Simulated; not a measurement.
## GaAs3 and its competing phases

Theory: DFT PBE, scalar-relativistic, plane waves, PAW. Settings: cutoff 420 eV, Γ-centred meshes spaced at most about 0.3 Å⁻¹, and about 0.25 Å⁻¹ or finer for metals (2π included), Gaussian smearing. No spin polarisation.

The zero of energy is the elements' standard structures at the same level; no fitted shifts are applied.

All energies are static (0 K, no zero-point motion). The reference form of As is held partly by dispersion forces, which this level lacks.

The competitors are the elements and 2 reference phases of this chemical system (from databases or known types: Ga3As, GaAs), relaxed at the same level; other known phases may be missing.

The candidate was reached from: Ag3O type (P-31m).

```
CELL_PARAMETERS angstrom
6.53074 0.00000 0.00000
-3.26537 5.65578 0.00000
0.00000 0.00000 4.96642
ATOMIC_POSITIONS crystal
Ga 0.33333 0.66667 0.50000
Ga 0.66667 0.33333 0.50000
As 0.34580 0.00000 0.14538
As 0.00000 0.34580 0.14538
As 0.65420 0.65420 0.14538
As 0.00000 0.65420 0.85462
As 0.65420 0.00000 0.85462
As 0.34580 0.34580 0.85462
```

Question: Is it stable, and against what?

Answer: Not stable. Its formation energy is 0.064 eV/atom. The lowest competing mixture at this composition is this:

| phase | space group | source | share of atoms | ΔE_f (eV/atom) |
| --- | --- | --- | --- | --- |
| As | - | element | 0.5000 | -0.0010 |
| GaAs | F-43m (No. 216) | COD | 0.5000 | -0.352 |

The lowest database cell of As (-0.0010) lies slightly below the reference, hence the non-zero entry.

The mixture lies at -0.176 eV/atom, and the candidate lies 0.24 eV/atom above it. The candidate matches no cell in the subsets of the Crystallography Open Database and the Materials Project at hand. A phase this far over the hull is unlikely to be made. It holds As–As pairs (shortest 2.48 Å).
